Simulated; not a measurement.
PbS (rock salt)

```yaml
crystal:
  lattice:
    - [0.00000, 2.95135, 2.95135]
    - [2.95135, 0.00000, 2.95135]
    - [2.95135, 2.95135, 0.00000]
  atoms:
    - { symbol: Pb, position: [0.50000, 0.50000, 0.50000] }
    - { symbol: S, position: [0.00000, 0.00000, 0.00000] }
```

The relaxed cell is deformed in two ways at once: its volume V is scaled, and at that volume it is stretched along z (the c axis of the conventional cell) so that c/a changes. Fractional atomic positions are held.

All values below come from PBEsol (plane waves to 420 eV, PAW, scalar-relativistic). k mesh 10×10×10 (Γ-centred), Fermi-Dirac smearing 0.05 eV. Stress and pressure are positive under compression. PbS was relaxed with its symmetry unable to fall. Spin-orbit coupling is left out, though Pb is heavy. The relaxation of PbS began in P3_121 and ended in this group.

Changes of σzz (GPa) from the point V/V₀ = 1.000, (c/a)/(c/a)₀ = 1.000 when one coordinate moves alone (two changes are said to add if the coupling is within 5 % of the smaller one, nearly so within 20 %):

| point | change |
|---|---|
| V/V₀ = 1.000, (c/a)/(c/a)₀ = 0.960 | 4.163 |
| V/V₀ = 1.000, (c/a)/(c/a)₀ = 0.973 | 2.629 |
| V/V₀ = 1.000, (c/a)/(c/a)₀ = 0.987 | 1.243 |
| V/V₀ = 0.960, (c/a)/(c/a)₀ = 1.000 | 2.645 |
| V/V₀ = 0.973, (c/a)/(c/a)₀ = 1.000 | 1.704 |
| V/V₀ = 0.987, (c/a)/(c/a)₀ = 1.000 | 0.823 |
| V/V₀ = 1.013, (c/a)/(c/a)₀ = 1.000 | -0.769 |
| V/V₀ = 1.027, (c/a)/(c/a)₀ = 1.000 | -1.488 |
| V/V₀ = 1.040, (c/a)/(c/a)₀ = 1.000 | -2.158 |
| V/V₀ = 1.000, (c/a)/(c/a)₀ = 1.013 | -1.111 |
| V/V₀ = 1.000, (c/a)/(c/a)₀ = 1.027 | -2.099 |
| V/V₀ = 1.000, (c/a)/(c/a)₀ = 1.040 | -2.972 |

What is the change at V/V₀ = 1.027, (c/a)/(c/a)₀ = 0.987, where both move, and how far is it from the sum?

The sum of the single changes is -1.488 + (1.243) = -0.245; the calculation gives -0.390, so the coupling contributes -0.145 (under 20 % of the smaller single change, nearly additive).

What is the change at V/V₀ = 1.040, (c/a)/(c/a)₀ = 0.987, where both move, and how far is it from the sum?

The sum of the single changes is -2.158 + (1.243) = -0.915; the calculation gives -1.127, so the coupling contributes -0.212 (under 20 % of the smaller single change, nearly additive).

What is the change at V/V₀ = 0.960, (c/a)/(c/a)₀ = 0.973, where both move, and how far is it from the sum?

The sum of the single changes is 2.645 + (2.629) = 5.274; the calculation gives 5.779, so the coupling contributes 0.505 (under 20 % of the smaller single change, nearly additive).

(Under strain, the slope of the energy per volume gives the stress and its curvature an elastic modulus.)
